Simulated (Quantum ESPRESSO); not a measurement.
MgZn$_{3}$S$_{4}$: field gradients at the nuclei

```yaml
crystal:
  lattice:
    - [5.45480, 0.00000, 0.00000]
    - [0.00000, 5.45480, 0.00000]
    - [0.00000, 0.00000, 5.45480]
  atoms:
    - { symbol: Mg, position: [0.50000, 0.50000, 0.50000] }
    - { symbol: Zn, position: [0.00000, 0.00000, 0.50000] }
    - { symbol: Zn, position: [0.50000, 0.00000, 0.00000] }
    - { symbol: Zn, position: [0.00000, 0.50000, 0.00000] }
    - { symbol: S, position: [0.75633, 0.75633, 0.24367] }
    - { symbol: S, position: [0.75633, 0.24367, 0.75633] }
    - { symbol: S, position: [0.24367, 0.24367, 0.24367] }
    - { symbol: S, position: [0.24367, 0.75633, 0.75633] }
```
The cell comes from the Materials Project (a computed structure). It is MgZn3S4 in P-43m; whether this form has been observed was not checked. Stability against distortions was not tested.

Computed: field gradients by PBE PAW (JTH datasets; density from pw.x of a modified build of Quantum ESPRESSO, gradients reconstructed from it by a script), 20 Ha, k-mesh 4×4×4 through Γ.

```csv
site,site symmetry,Vzz (10²¹ V/m²),η_Q,∣C_Q∣ (MHz)
Mg (atom 1),-43m,0,–,0 (²⁵Mg)
"Zn (atoms 2, 3, 4)",-42m,-0.81,0.00,2.94 (⁶⁷Zn)
"S (atoms 5, 6, 7, 8)",3m,-4.75,0.00,7.79 (³³S)
```

Quadrupole moments taken as inputs (sizes, barn, from the tables of PySCF and pymatgen): ²⁵Mg 0.199, ⁶⁷Zn 0.15, ³³S 0.0678.

Principal values are ordered |Vxx| ≤ |Vyy| ≤ |Vzz|, η = (Vxx − Vyy)/Vzz, and C_Q = eQVzz/h is given by its size. Cores are frozen. Against all-electron runs on small test molecules, this scheme's |Vzz| missed by +4 % on Zn, −3 % on S.
